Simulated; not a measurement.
A run. Input:

Input:
```yaml
crystal:
  lattice:
    - [3.9202764397, 0.0, 0.0]
    - [0.0012606526, 0.0027691613, 9.0959305021]
    - [-1.9601003921, -3.3951197728, 0.0]
  atoms:
    - { symbol: In, position: [0.3333454926, 0.1997548045, 0.6668417312] }
    - { symbol: In, position: [0.6666545074, 0.8002451955, 0.3331582688] }
    - { symbol: Se, position: [0.0, 0.0, 0.0] }
    - { symbol: Se, position: [0.3333070488, 0.6532238704, 0.6663628847] }
    - { symbol: Se, position: [0.6666929512, 0.3467761296, 0.3336371153] }
kpoints:
  mp_grid: { grid: [12, 5, 12] }
basis: { xc_grid: 2 }
hamiltonian:
  xc: lda
  pseudopotentials: { paw: { folder: ./paw }, kind: paw }
scf:
  occupations: { method: gaussian, width: 0.05 }
relax:
  f_tol: 0.002
  max_steps: 60
  cell: { stress_tol: 0.008 }
output: { eigenvalues: true }
```

Output (shortened):

```
Pseudopotential: In, paw, valence charge 13
Pseudopotential: Se, paw, valence charge 16
Functional definition: SPW92
Crystal: 5 atoms, lattice volume = 121.065 Å³
Basis set: ecut = 420 eV, 2371 PW (Γ), exchange–correlation on 54×128×54 points (8 copies of the dense FFT grid, shifted against one another)
Bands: 45, of which v1, the nominal top of the filled ones, is band 37 counted from 1 (36 counted from 0)
Symmetry: 2 space group operations
Space group: P-1 (ITA 2), of the structure as read, at distance tolerance 4.9e-5 Å
k-points: 362 of 720
SCF 1 converged in 8 iterations: F = -27066.557289 eV  dr2 = 1.01e-8
relax step   1: F+E_penalty+E_count = -27066.55728900 eV  Δ(F+E_penalty+E_count) = +0.000e0 eV  max|allowed force component| = 4.111e-2 eV/Å  Δτ_max = 0.0000 Å  P = -0.002 GPa  Ω = 121.065 Å³  (8 SCF iters, dr2 threshold 1.00e-7 eV, accepted)
Crystal: 5 atoms, lattice volume = 122.514 Å³
Basis set: ecut = 420 eV, 2443 PW (Γ), exchange–correlation on 54×128×54 points (8 copies of the dense FFT grid, shifted against one another)
SCF 2 converged in 7 iterations: F = -27066.556153 eV  dr2 = 1.83e-9
relax step   2: F+E_penalty+E_count = -27066.55615295 eV  Δ(F+E_penalty+E_count) = +1.136e-3 eV  max|allowed force component| = 7.427e-2 eV/Å  Δτ_max = 0.0511 Å  P = +0.075 GPa  Ω = 122.514 Å³  energy of the carried Pulay correction = -1.775e-4 eV  (7 SCF …
Crystal: 5 atoms, lattice volume = 121.682 Å³
Basis set: ecut = 420 eV, 2407 PW (Γ), exchange–correlation on 54×128×54 points (8 copies of the dense FFT grid, shifted against one another)
SCF 3 converged in 10 iterations: F = -27066.558398 eV  dr2 = 6.12e-13
relax step   3: F+E_penalty+E_count = -27066.55839779 eV  Δ(F+E_penalty+E_count) = -1.109e-3 eV  max|allowed force component| = 1.452e-2 eV/Å  Δτ_max = 0.0182 Å  P = -0.001 GPa  Ω = 121.682 Å³  energy of the carried Pulay correction = -7.582e-5 eV  (10 SCF iters, accepted)
Crystal: 5 atoms, lattice volume = 121.840 Å³
Basis set: ecut = 420 eV, 2419 PW (Γ), exchange–correlation on 54×128×54 points (8 copies of the dense FFT grid, shifted against one another)
SCF 4 converged in 6 iterations: F = -27066.558468 eV  dr2 = 8.64e-10
relax step   4: F+E_penalty+E_count = -27066.55846828 eV  Δ(F+E_penalty+E_count) = -7.049e-5 eV  max|allowed force component| = 2.745e-3 eV/Å  Δτ_max = 0.0060 Å  P = +0.005 GPa  Ω = 121.840 Å³  energy of the carried Pulay correction = -9.514e-5 eV  (6 SCF …
Crystal: 5 atoms, lattice volume = 121.834 Å³
SCF 5 converged in 4 iterations: F = -27066.558474 eV  dr2 = 1.57e-9
relax step   5: F+E_penalty+E_count = -27066.55847436 eV  Δ(F+E_penalty+E_count) = -6.077e-6 eV  max|allowed force component| = 5.716e-4 eV/Å  Δτ_max = 0.0007 Å  P = +0.001 GPa  Ω = 121.834 Å³  energy of the carried Pulay correction = -9.444e-5 eV  (4 SCF …
Crystal: 5 atoms, lattice volume = 121.834 Å³
SCF 6 converged in 7 iterations: F = -27066.558568 eV  dr2 = 1.53e-13
relax step   6: F+E_penalty+E_count = -27066.55856774 eV  Δ(F+E_penalty+E_count) = -9.338e-5 eV  max|allowed force component| = 5.655e-4 eV/Å  Δτ_max = 0.0000 Å  P = +0.001 GPa  Ω = 121.834 Å³  stress off target by 1.05e-3 GPa  SCF on the basis re-selected at …
SCF converged after 7 iterations
Free energy (F): -27066.558568 eV
Harris-Foulkes:  -27066.558568 eV  (|F-HF|=7.28e-12)
Internal energy: -27066.556833 eV  (E = F + TS)
E sigma→0 (E₀):  -27066.557700 eV
Entropy (-TS):   -0.001735 eV (-0.347 meV/atom)
Fermi energy:    8.229043 eV
--- Per-component energies (eV) ---
  E_band       = -1207.283274
  E_kinetic    = 775.312725
  E_local      = -10167.202734  (includes V_loc(G=0)·N_el)
  E_nonlocal   = -389.065096
  E_hartree    = 5085.463468
  E_xc         = -538.163968
  E_vxc        = -452.819184  (∫ρ·V_xc dr)
  E_paw        = -14278.931592  (= ΣΔE_a)
  E_vpaw       = -1144.434986  (= ΣTr[D̂ρ^β])
  E_aug_tail   = -0.000940  (compensation charges beyond the density's cutoff)
  E_ewald      = -7561.189845
  E_core_change = 7.221149  (= ΣΔE_core)
  E_smearing   = -0.001735  (= −TS)
  E_closure    =  0.000000  (closes the sum)
  Σ components = -27066.558568   (vs F -27066.558568, Δ=0.00e0)
--- Forces (eV/Å), atoms counted from 1 ---
  atom   1  In    -0.00000343    -0.00002291    -0.00056554
  atom   2  In     0.00000343     0.00002291     0.00056554
  atom   3  Se     0.00000000     0.00000000     0.00000000
  atom   4  Se    -0.00003949    -0.00008967    -0.00050782
  atom   5  Se     0.00003949     0.00008967     0.00050782
  max |Σ_I F_I| component: 0.00e0 eV/Å
--- Stress (GPa, compression-positive) ---
        0.000370       0.000009      -0.000152
        0.000009       0.000388      -0.000360
       -0.000152      -0.000360       0.000824
  P = ⅓ Tr σ = 0.0005 GPa (0.005 kbar)
--- Band table (eV; the first three rows and the last of 362) ---
  k-point 0: bands = ["-39.0215", "-39.0215", "-39.0117", "-39.0117", "-39.0067", "-38.7562", "-38.7562", "-38.7561", "-38.7561", "-38.7385", "-38.7385", "-38.7380", "-38.7380", "-38.7311", "-38.7311", "-5.9243", "-5.9243", "-5.9081", "-5.9081", "-5.8973", …
  k-point 1: bands = ["-39.0215", "-39.0214", "-39.0117", "-39.0117", "-39.0067", "-38.7562", "-38.7562", "-38.7561", "-38.7561", "-38.7385", "-38.7385", "-38.7380", "-38.7380", "-38.7311", "-38.7310", "-5.9804", "-5.9568", "-5.9201", "-5.9044", "-5.8737", …
  k-point 2: bands = ["-39.0215", "-39.0214", "-39.0118", "-39.0117", "-39.0066", "-38.7562", "-38.7561", "-38.7561", "-38.7560", "-38.7385", "-38.7385", "-38.7381", "-38.7380", "-38.7310", "-38.7310", "-6.0883", "-6.0363", "-5.9105", "-5.8952", "-5.8520", …
  k-point 361: bands = ["-39.0214", "-39.0211", "-39.0118", "-39.0118", "-39.0065", "-38.7561", "-38.7561", "-38.7558", "-38.7558", "-38.7386", "-38.7385", "-38.7382", "-38.7380", "-38.7309", "-38.7308", "-6.3839", "-6.2499", "-5.9350", "-5.8807", "-5.8571", …
--- Relaxed structure (5 steps of the walk, 4 accepted, 1 SCFs on fresh bases) ---
  F+E_penalty+E_count = -27066.55856774 eV   max|allowed force component| = 5.655e-4 eV/Å   (the final SCF, on the basis selected at the relaxed cell)
  cell:  # Å, volume = 121.8340 Å³
    - [3.916347051496789, 3.110390408729449e-5, -0.00014372991042807187]
    - [0.0009259249964143385, 0.002032843426228976, 9.172349198279097]
    - [-1.9581626731674469, -3.3916311914105015, 0.00034563630885582066]
  atoms:
    - { symbol: In, position: [0.3333402047203534, 0.19867415512385536, 0.6667441627205981] }
    - { symbol: In, position: [0.6666597952796466, 0.8013258448761448, 0.33325583727940217] }
    - { symbol: Se, position: [0.0, 0.0, 0.0] }
    - { symbol: Se, position: [0.3333196706268895, 0.6558142280679365, 0.6665273114630272] }
    - { symbol: Se, position: [0.6666803293731108, 0.3441857719320636, 0.33347268853697326] }
```

Cost: about 12 core-minutes (a rough figure) on shared cores.

Space group P-3m1 (La2O3 or Ni2Al3 type). The workflow started from a Materials Project entry (that database holds measured and hypothetical structures alike); the Crystallography Open Database copy checked does not list it. COD files the formula under space group No. 160, 166, 169, 170. Whether it is the stable phase at ambient conditions was not checked. Symmetry was held in the LDA relaxation; its stability against distortions is not shown here. A crystal of weakly bound layers computed without a dispersion correction: the cell and the soft elastic constants depend strongly on that. Point labels and valley counts follow the cell and symmetry of the run, lower than the named group. Spin–orbit coupling is left out wherever it is not named.

Potentials: the earlier of the program's two PAW sets. The files were generated under PBE; for other functionals the program regenerates the frozen cores, and for LDA and PBEsol the local potential too.

The program is a plane-wave DFT code.
